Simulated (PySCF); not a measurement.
A molecule has these computed properties:

- orbital gap (PBE/def2-TZVP, PySCF; gas phase, geometry PBE0-D3(BJ)/def2-SVP): 4.15 eV
- mean static polarisability (B3LYP/def2-TZVP, PySCF; gas phase, geometry PBE0-D3(BJ)/def2-SVP): 67.7 bohr³
- dipole moment (B3LYP/def2-TZVP, PySCF; gas phase, geometry PBE0-D3(BJ)/def2-SVP): 2.76 D
- highest occupied level (PBE/def2-TZVP, PySCF; gas phase, geometry PBE0-D3(BJ)/def2-SVP): -7.10 eV
- highest occupied level (B3LYP/def2-TZVP, PySCF; gas phase, geometry PBE0-D3(BJ)/def2-SVP): -8.29 eV
- dipole moment (PBE/def2-TZVP, PySCF; gas phase, geometry PBE0-D3(BJ)/def2-SVP): 2.56 D
- orbital gap (B3LYP/def2-TZVP, PySCF; gas phase, geometry PBE0-D3(BJ)/def2-SVP): 5.95 eV
- mean static polarisability (PBE/def2-TZVP, PySCF; gas phase, geometry PBE0-D3(BJ)/def2-SVP): 69.8 bohr³

Q: Which substance is it?
A) C2H6FNbO (SMILES [CH3][Nb]([CH3])(=[O])[F])
B) C4H4O3 (SMILES C=C1OCOC1=O)
C) C5H6O2 (SMILES C=C=CCC(=O)O)
D) C4H4OSe (SMILES C=C1C[Se]C1=O)

A: A, C2H6FNbO (SMILES [CH3][Nb]([CH3])(=[O])[F]). The others differ: C4H4OSe (SMILES C=C1C[Se]C1=O) has orbital gap 3.04 eV (PBE/def2-TZVP, PySCF) and dipole moment 3.35 D (PBE/def2-TZVP, PySCF); C4H4O3 (SMILES C=C1OCOC1=O) has dipole moment 3.11 D (PBE/def2-TZVP, PySCF; gas phase, geometry TPSSh-D3(BJ)/def2-SVP) and mean static polarisability 58.4 bohr³ (PBE/def2-TZVP, PySCF; gas phase, geometry TPSSh-D3(BJ)/def2-SVP); C5H6O2 (SMILES C=C=CCC(=O)O) has orbital gap 5.10 eV (PBE/def2-TZVP, PySCF; gas phase, geometry TPSSh-D3(BJ)/def2-SVP) and orbital gap 6.92 eV (B3LYP/def2-TZVP, PySCF; gas phase, geometry TPSSh-D3(BJ)/def2-SVP).
